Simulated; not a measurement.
ZrAl3:
```
CELL_PARAMETERS angstrom
      4.03814     0.00000     0.00000
      0.00000     4.03814     0.00000
      0.00000     0.00000     4.03814
ATOMIC_POSITIONS crystal
  Zr 0.00000 0.00000 0.00000
  Al 0.00000 0.50000 0.50000
  Al 0.50000 0.00000 0.50000
  Al 0.50000 0.50000 0.00000
```

Relaxed with LDA (plane waves, PAW). Indices refer to the conventional cell of Pm-3m, a = b = c = 4.038 Å, α = β = γ = 90.00°.

Problem. Simulate the powder diffraction pattern (Cu Kα, λ = 1.54184 Å; lines above 1 %) up to 2θ = 90°.

Solution. Simulated powder pattern, Cu Kα, λ = 1.54184 Å (kinematic, ideal powder, no thermal factors, no anomalous dispersion; the 30 strongest lines at most, above 1 %, up to 2θ = 90°):

```
2θ (°)  d (Å)  I/Imax (%)          hkl
------  -----  ----------  -----------
22.01   4.038          45        (100)
31.33   2.855          38        (110)
38.62   2.331         100        (111)
44.89   2.019          49        (200)
50.54   1.806          20        (210)
55.76   1.649          14        (211)
65.36   1.428          31        (220)
69.88   1.346         9.2  (221)+(300)
74.27   1.277         6.2        (310)
78.57   1.218          36        (311)
82.80   1.166          11        (222)
87.00   1.120         4.3        (320)
```

The first step of the workflow began from a Materials Project structure, measured or hypothetical; the Crystallography Open Database copy checked does not list it. COD files the formula under space group No. 139, so this cell is another polymorph or a model. With Zr and Al taken as one species the cell has the higher symmetry Fm-3m, so it may be an ordered model of a mixed-site phase. Whether it is the stable phase at ambient conditions was not checked. Symmetry was held in the LDA relaxation; of distortions, only those at the zone centre were tested. The run is not spin-polarised.

Potentials: the later of the program's two PAW sets.
